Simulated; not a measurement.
An input:

Input:
```yaml
crystal:
  lattice:
    - [4.0260600051, 0.0, 0.0]
    - [-2.0130300026, 3.4866702416, 0.0]
    - [0.0, 0.0, 8.8523273662]
  atoms:
    - { symbol: Ga, position: [0.5, 0.0, 0.5] }
    - { symbol: Ga, position: [0.0, 0.5, 0.1666666667] }
    - { symbol: Ga, position: [0.5, 0.5, 0.8333333333] }
    - { symbol: As, position: [0.5, 0.0, 0.0] }
    - { symbol: As, position: [0.0, 0.5, 0.6666666667] }
    - { symbol: As, position: [0.5, 0.5, 0.3333333333] }
kpoints:
  mp_grid: { grid: [12, 12, 5] }
  band_path:
    path:
      - [[0.0, 0.0, 0.0], [0.5, 0.0, 0.0], [0.3333333333, 0.3333333333, 0.0], [0.0, 0.0, 0.0], [0.0, 0.0, 0.5], [0.5, 0.0, 0.5], [0.3333333333, 0.3333333333, 0.5], [0.0, 0.0, 0.5]]  # Γ-M-K-Γ-A-L-H-A
      - [[0.5, 0.0, 0.5], [0.5, 0.0, 0.0]]  # L-M
      - [[0.3333333333, 0.3333333333, 0.5], [0.3333333333, 0.3333333333, 0.0]]  # H-K
    npoints: 12
hamiltonian:
  xc: r2scan
  pseudopotentials: { kind: paw }
scf:
  n_extra_bands: 12
  convergence: { dr2_threshold: 0.0000000001 }
  occupations: { method: gaussian, width: 0.05 }
checkpoint: { write: metal.run }
output:
  forces: true
  stress: true
  eigenvalues: true
  cutoff_correction: 700 eV
  dos:
    e_range: [-15.0, 12.0]
    de: 0.05
    nscf_kmesh: { grid: [18, 18, 7] }
    projected: { site_lists: { cell: [As, Ga] } }
```

Task: How many symmetry operations and irreducible k-points will the run report?

Result: 12 operations, 57 of 720 k-points.

Task: With a cutoff of 500 eV, how many plane waves at Γ?

Result: 3171.

It took around 5 core-minutes (rough) on shared server cores.

Space group P6_222. The start of the workflow was typed in or built on a structure type; neither database checked (COD, Materials Project) lists it. It is not the phase usual at ambient conditions (space group No. 216). Symmetry was held in the r²SCAN relaxation; whether a distortion lowers the energy is not shown.

Potentials: the later of the program's two PAW sets.

The program is a plane-wave DFT code.
